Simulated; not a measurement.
A run. Input:

Input:
```yaml
crystal:
  lattice:
    - [1.6351056466, 0.9440286852, 5.9115068358]
    - [-1.6351056466, 0.9440286852, 5.9115068358]
    - [0.0, -1.8880573704, 5.9115068358]
  atoms:
    - { symbol: Ta, position: [0.833346608, 0.833346608, 0.833346608] }
    - { symbol: S, position: [0.4123133762, 0.4123133762, 0.4123133762] }
    - { symbol: S, position: [0.5873440159, 0.5873440159, 0.5873440159] }
kpoints:
  mp_grid: { grid: [15, 15, 15] }
basis: { xc_grid: 2 }
hamiltonian:
  xc: lda
  pseudopotentials: { paw: { folder: ./paw }, kind: paw }
scf:
  occupations: { method: gaussian, width: 0.05 }
relax:
  f_tol: 0.002
  max_steps: 60
  cell: { stress_tol: 0.015 }
output: { eigenvalues: true }
```

Output (shortened):

```
basis.fft_grid_basis auto: the FFT boxes are laid along the combinations [[1, 0, -1], [0, 1, -1], [0, 0, 1]] of the cell's own vectors, 3.270, 3.270 and 6.206 …
Pseudopotential: Ta, paw, valence charge 13
Pseudopotential: S, paw, valence charge 6
Functional definition: SPW92
Crystal: 3 atoms, lattice volume = 54.750 Å³
Basis set: ecut = 420 eV, 1087 PW (Γ), FFT grids on a1−a3, a2−a3, a3, exchange–correlation on 48×48×90 points (8 copies of the dense FFT grid, shifted against one another)
Bands: 17, of which v1, the nominal top of the filled ones, is band 13 counted from 1 (12 counted from 0)
Symmetry: 6 space group operations
Space group: R3m (ITA 160), of the structure as read, at distance tolerance 3.8e-5 Å
k-points: 344 of 3375 (time reversal used)
SCF iter   1: F=—  HF=-11427.886880 eV  |F-HF|=—  |Δ(HF+E_count)|=         —  Δρ=7.24e-2  dr2=1.27e1  ethr=3.10e-3  ⟨swp⟩=6.2  Hψ=36023  notcnv=0
preconditioner: auto → Kerker (q_TF=auto, 2.394 Å⁻¹)
SCF iter   2: F=—  HF=-11426.642359 eV  |F-HF|=—  |Δ(HF+E_count)|=    1.24e0  Δρ=4.06e-2  dr2=4.72e0  ethr=3.10e-3  ⟨swp⟩=3.0  Hψ=11155  notcnv=0  defer=102
SCF iter   3: F=—  HF=-11425.847360 eV  |F-HF|=—  |Δ(HF+E_count)|=   7.95e-1  Δρ=8.99e-3  dr2=1.92e-1  ethr=3.10e-3  ⟨swp⟩=3.2  Hψ=10688  notcnv=0  defer=102
SCF iter   4: F=—  HF=-11425.807811 eV  |F-HF|=—  |Δ(HF+E_count)|=   3.95e-2  Δρ=3.04e-3  dr2=6.93e-3  ethr=7.70e-4  ⟨swp⟩=2.4  Hψ=10722  notcnv=0  defer=103
SCF iter   5: F=—  HF=-11425.806418 eV  |F-HF|=—  |Δ(HF+E_count)|=   1.39e-3  Δρ=1.02e-3  dr2=9.24e-4  ethr=2.77e-5  ⟨swp⟩=2.1  Hψ=7904  notcnv=0  defer=103
SCF iter   6: F=—  HF=-11425.806382 eV  |F-HF|=—  |Δ(HF+E_count)|=   3.56e-5  Δρ=2.52e-4  dr2=6.05e-5  ethr=3.70e-6  ⟨swp⟩=2.0  Hψ=8314  notcnv=0  defer=103
SCF iter   7: F=—  HF=-11425.806375 eV  |F-HF|=—  |Δ(HF+E_count)|=   7.05e-6  Δρ=4.19e-5  dr2=1.12e-6  ethr=2.42e-7  ⟨swp⟩=2.2  Hψ=8058  notcnv=0  defer=103
SCF iter   8: F=-11425.806375 eV  HF=-11425.806375 eV  |F-HF|=1.00e-8  |Δ(HF+E_count)|=   1.45e-7  Δρ=1.02e-5  dr2=8.60e-8  ethr=4.00e-10  ⟨swp⟩=9.5  Hψ=34524  notcnv=0
SCF 1 converged in 8 iterations: F = -11425.806375 eV  dr2 = 8.60e-8
relax step   1: F+E_penalty+E_count = -11425.80637523 eV  Δ(F+E_penalty+E_count) = +0.000e0 eV  max|allowed force component| = 3.718e-3 eV/Å  Δτ_max = 0.0000 Å  P = +0.000 GPa  Ω = 54.750 Å³  (8 SCF iters, dr2 threshold 1.00e-7 eV, accepted)
Crystal: 3 atoms, lattice volume = 54.725 Å³
iter 1 solved again at ethr=5.96e-8 eV; its pass at ethr=3.10e-3 eV (dr2=1.49e-5 eV) is discarded
SCF iter   1: F=—  HF=-11425.806381 eV  |F-HF|=—  |Δ(HF+E_count)|=         —  Δρ=7.91e-5  dr2=1.67e-5  ethr=5.96e-8  ⟨swp⟩=2.8  Hψ=36297  notcnv=0
preconditioner: auto → Kerker (q_TF=auto, 2.394 Å⁻¹)
SCF iter   2: F=—  HF=-11425.806379 eV  |F-HF|=—  |Δ(HF+E_count)|=   1.24e-6  Δρ=3.84e-5  dr2=3.88e-6  ethr=5.96e-8  ⟨swp⟩=1.0  Hψ=5889  notcnv=0
SCF iter   3: F=—  HF=-11425.806378 eV  |F-HF|=—  |Δ(HF+E_count)|=   1.36e-6  Δρ=1.55e-5  dr2=7.60e-7  ethr=1.55e-8  ⟨swp⟩=2.2  Hψ=7823  notcnv=0
SCF iter   4: F=—  HF=-11425.806378 eV  |F-HF|=—  |Δ(HF+E_count)|=   3.64e-7  Δρ=6.98e-6  dr2=5.16e-8  ethr=3.04e-9  ⟨swp⟩=2.1  Hψ=7585  notcnv=0
SCF iter   5: F=-11425.806378 eV  HF=-11425.806378 eV  |F-HF|=3.22e-10  |Δ(HF+E_count)|=   7.53e-9  Δρ=1.39e-6  dr2=9.44e-10  ethr=9.68e-12  ⟨swp⟩=4.6  Hψ=27347  notcnv=0
SCF 2 converged in 5 iterations: F = -11425.806378 eV  dr2 = 9.44e-10
relax step   2: F+E_penalty+E_count = -11425.80637768 eV  Δ(F+E_penalty+E_count) = -2.451e-6 eV  max|allowed force component| = 5.410e-3 eV/Å  Δτ_max = 0.0006 Å  P = +0.014 GPa  Ω = 54.725 Å³  energy of the carried Pulay correction = +6.498e-6 eV  (5 SCF …
Crystal: 3 atoms, lattice volume = 54.748 Å³
iter 1 solved again at ethr=3.88e-8 eV; its pass at ethr=3.10e-3 eV (dr2=9.70e-6 eV) is discarded
SCF iter   1: F=—  HF=-11425.806380 eV  |F-HF|=—  |Δ(HF+E_count)|=         —  Δρ=6.30e-5  dr2=1.07e-5  ethr=3.88e-8  ⟨swp⟩=2.6  Hψ=34041  notcnv=0
preconditioner: auto → Kerker (q_TF=auto, 2.394 Å⁻¹)
SCF iter   2: F=—  HF=-11425.806379 eV  |F-HF|=—  |Δ(HF+E_count)|=   6.82e-7  Δρ=3.21e-5  dr2=2.71e-6  ethr=3.88e-8  ⟨swp⟩=1.0  Hψ=5848  notcnv=0
SCF iter   3: F=—  HF=-11425.806377 eV  |F-HF|=—  |Δ(HF+E_count)|=   1.81e-6  Δρ=1.23e-5  dr2=4.72e-7  ethr=1.08e-8  ⟨swp⟩=2.3  Hψ=7631  notcnv=0
SCF iter   4: F=—  HF=-11425.806377 eV  |F-HF|=—  |Δ(HF+E_count)|=   1.08e-7  Δρ=5.68e-6  dr2=3.77e-8  ethr=1.89e-9  ⟨swp⟩=2.1  Hψ=7620  notcnv=0
SCF iter   5: F=—  HF=-11425.806377 eV  |F-HF|=—  |Δ(HF+E_count)|=   6.31e-9  Δρ=1.26e-6  dr2=7.01e-10  ethr=1.51e-10  ⟨swp⟩=2.2  Hψ=8610  notcnv=0
SCF iter   6: F=—  HF=-11425.806377 eV  |F-HF|=—  |Δ(HF+E_count)|=  4.22e-10  Δρ=2.44e-7  dr2=4.66e-11  ethr=2.80e-12  ⟨swp⟩=2.0  Hψ=8517  notcnv=0
SCF iter   7: F=—  HF=-11425.806377 eV  |F-HF|=—  |Δ(HF+E_count)|=  2.55e-11  Δρ=6.82e-8  dr2=2.85e-12  ethr=1.00e-12  ⟨swp⟩=1.0  Hψ=5860  notcnv=0
SCF iter   8: F=-11425.806377 eV  HF=-11425.806377 eV  |F-HF|=1.82e-12  |Δ(HF+E_count)|=  5.46e-12  Δρ=1.78e-8  dr2=2.08e-13  ethr=1.00e-12  ⟨swp⟩=6.1  Hψ=24887  notcnv=0
SCF 3 converged in 8 iterations: F = -11425.806377 eV  dr2 = 2.08e-13
relax step   3: F+E_penalty+E_count = -11425.80637711 eV  Δ(F+E_penalty+E_count) = -1.886e-6 eV  max|allowed force component| = 2.250e-4 eV/Å  Δτ_max = 0.0001 Å  P = -0.001 GPa  Ω = 54.748 Å³  energy of the carried Pulay correction = +4.108e-7 eV  (8 SCF iters, accepted)
Crystal: 3 atoms, lattice volume = 54.748 Å³
iter 1 solved again at ethr=1.72e-6 eV; its pass at ethr=3.10e-3 eV (dr2=4.31e-4 eV) is discarded
SCF iter   1: F=—  HF=-11425.806376 eV  |F-HF|=—  |Δ(HF+E_count)|=         —  Δρ=5.03e-6  dr2=1.87e-8  ethr=1.72e-6  ⟨swp⟩=3.0  Hψ=51914  notcnv=0
preconditioner: auto → Kerker (q_TF=auto, 2.394 Å⁻¹)
SCF iter   2: F=—  HF=-11425.806377 eV  |F-HF|=—  |Δ(HF+E_count)|=   8.64e-7  Δρ=2.49e-6  dr2=3.98e-9  ethr=7.47e-11  ⟨swp⟩=4.1  Hψ=14909  notcnv=0
SCF iter   3: F=—  HF=-11425.806377 eV  |F-HF|=—  |Δ(HF+E_count)|=  7.33e-10  Δρ=1.70e-6  dr2=1.92e-9  ethr=1.59e-11  ⟨swp⟩=1.2  Hψ=6016  notcnv=0
SCF iter   4: F=—  HF=-11425.806377 eV  |F-HF|=—  |Δ(HF+E_count)|=  4.67e-10  Δρ=7.49e-7  dr2=3.89e-10  ethr=7.70e-12  ⟨swp⟩=2.4  Hψ=7922  notcnv=0
SCF iter   5: F=—  HF=-11425.806377 eV  |F-HF|=—  |Δ(HF+E_count)|=  6.00e-11  Δρ=5.49e-7  dr2=2.29e-10  ethr=1.55e-12  ⟨swp⟩=1.1  Hψ=5921  notcnv=0
SCF iter   6: F=—  HF=-11425.806377 eV  |F-HF|=—  |Δ(HF+E_count)|=  1.82e-12  Δρ=5.19e-7  dr2=1.98e-10  ethr=1.00e-12  ⟨swp⟩=1.2  Hψ=5963  notcnv=0
SCF iter   7: F=—  HF=-11425.806377 eV  |F-HF|=—  |Δ(HF+E_count)|=  2.55e-11  Δρ=4.36e-7  dr2=1.41e-10  ethr=1.00e-12  ⟨swp⟩=1.2  Hψ=6028  notcnv=0
SCF iter   8: F=—  HF=-11425.806377 eV  |F-HF|=—  |Δ(HF+E_count)|=  2.73e-11  Δρ=2.56e-7  dr2=4.93e-11  ethr=1.00e-12  ⟨swp⟩=1.2  Hψ=6036  notcnv=0
SCF iter  10: F=-11425.806377 eV  HF=-11425.806377 eV  |F-HF|=3.64e-12  |Δ(HF+E_count)|=  1.09e-11  Δρ=1.61e-8  dr2=3.89e-14  ethr=1.00e-12  ⟨swp⟩=6.0  Hψ=29694  notcnv=0
SCF 4 converged in 10 iterations: F = -11425.806377 eV  dr2 = 3.89e-14
relax step   4: F+E_penalty+E_count = -11425.80637682 eV  Δ(F+E_penalty+E_count) = +2.888e-7 eV  max|allowed force component| = 2.241e-4 eV/Å  Δτ_max = 0.0000 Å  P = -0.001 GPa  Ω = 54.748 Å³  stress off target by 1.77e-3 GPa  SCF on the basis re-selected at …
basis re-selected at this cell: Δ(F+E_penalty+E_count) = +2.888e-7 eV, ΔP =  0.000 GPa vs the last step
the relaxation is at rest under the 6 symmetry operations that the run kept from its start: a minimum is not shown …
SCF converged after 10 iterations
Stability not checked: this state was not tested for a lower state beside it, because too few of the mixer's solves of this state at the end of the SCF gave a …
Free energy (F): -11425.806377 eV
Harris-Foulkes:  -11425.806377 eV  (|F-HF|=3.64e-12)
Internal energy: -11425.803532 eV  (E = F + TS)
E sigma→0 (E₀):  -11425.804955 eV
Entropy (-TS):   -0.002844 eV (-0.948 meV/atom)
Fermi energy:    10.139229 eV
--- Per-component energies (eV) ---
  E_band       = -175.611925
  E_kinetic    = 607.913351
  E_local      = -1362.395485  (includes V_loc(G=0)·N_el)
  E_nonlocal   = 65.784010
  E_hartree    = 521.584624
  E_xc         = -496.130948
  E_vxc        = -401.538175  (∫ρ·V_xc dr)
  E_paw        = -9211.822043  (= ΣΔE_a)
  E_vpaw       = -128.544977  (= ΣTr[D̂ρ^β])
  E_aug_tail   = 0.000106  (compensation charges beyond the density's cutoff)
  E_ewald      = -1551.302541
  E_core_change = 0.565392  (= ΣΔE_core)
  E_smearing   = -0.002844  (= −TS)
  E_closure    = 0.000000  (closes the sum)
  Σ components = -11425.806377   (vs F -11425.806377, Δ=0.00e0)
  [band-id]    e_kinetic+e_local+e_nonlocal+2·e_hartree+e_vxc+e_vpaw+e_augmentation_tail = -175.611921   (vs E_band -175.611925, Δ=3.64e-6)
--- Forces (eV/Å), atoms counted from 1 ---
  atom   1  Ta     0.00000000     0.00000000     0.00010572
  atom   2  S      0.00000000     0.00000000     0.00011833
  atom   3  S      0.00000000     0.00000000    -0.00022407
  max |Σ_I F_I| component: 1.75e-8 eV/Å
--- Stress (GPa, compression-positive) ---
       -0.001772       0.000000       0.000000
        0.000000      -0.001772       0.000000
        0.000000       0.000000      -0.000155
  P = ⅓ Tr σ = -0.0012 GPa (-0.012 kbar)
--- Band table (eV; the first three rows and the last of 344) ---
  k-point 0: bands = ["-57.5480", "-24.1001", "-23.9404", "-23.9404", "-4.2334", "-2.0589", "3.6364", "7.7544", "7.7544", "8.8868", "8.8868", "10.1746", "10.7013", "13.4651", "13.4651", "13.8118", "13.8118"]
  k-point 1: bands = ["-57.5472", "-24.0969", "-23.9573", "-23.9443", "-4.1628", "-2.0479", "3.7256", "7.5490", "7.8194", "8.6748", "8.7707", "10.1434", "10.7220", "13.4560", "13.5907", "13.6294", "13.7904"]
  k-point 2: bands = ["-57.5449", "-24.0878", "-24.0046", "-23.9550", "-3.9581", "-2.0154", "3.9782", "7.0384", "8.0029", "8.1741", "8.4782", "9.9991", "10.6686", "13.1792", "13.6417", "13.6658", "14.0089"]
  k-point 343: bands = ["-57.5472", "-24.0971", "-23.9573", "-23.9443", "-3.8028", "-2.7004", "5.1986", "7.2492", "7.4996", "7.7719", "8.8596", "8.9689", "11.6769", "13.4819", "13.5504", "13.6691", "13.8056"]
--- Relaxed structure (3 steps of the walk, 2 accepted, 1 SCFs on fresh bases) ---
  F+E_penalty+E_count = -11425.80637682 eV   max|allowed force component| = 2.241e-4 eV/Å   (the final SCF, on the basis selected at the relaxed cell)
  cell:  # Å, volume = 54.7480 Å³
    - [1.6349666206715838, 0.943948418560791, 5.912344862249813]
    - [-1.6349666206715838, 0.943948418560791, 5.912344862249813]
    - [0.0, -1.887896837121582, 5.912344862249813]
  atoms:
    - { symbol: Ta, position: [0.8333490977330483, 0.8333490977330483, 0.8333490977330483] }
    - { symbol: S, position: [0.4123090411683171, 0.4123090411683171, 0.4123090411683171] }
    - { symbol: S, position: [0.5873458611986345, 0.5873458611986345, 0.5873458611986345] }
```

Cost: roughly 2.3 core-minutes on shared cores.

The first step of the workflow began from a Materials Project structure, measured or hypothetical; the Crystallography Open Database copy checked does not list it. COD files the formula under space group No. 42, 164, 166, 194. Its standing as an ambient phase is unchecked. The cell was relaxed with LDA under the symmetry of its start; whether a distortion lowers the energy is not shown. No spin polarisation was allowed. A crystal of weakly bound layers computed without a dispersion correction: the cell and the soft elastic constants depend strongly on that. Spin–orbit coupling is left out wherever it is not named.

Potentials: the earlier of the program's two PAW sets. The files were generated under PBE; for other functionals the program regenerates the frozen cores, and for LDA and PBEsol the local potential too.

The program is a plane-wave DFT code.
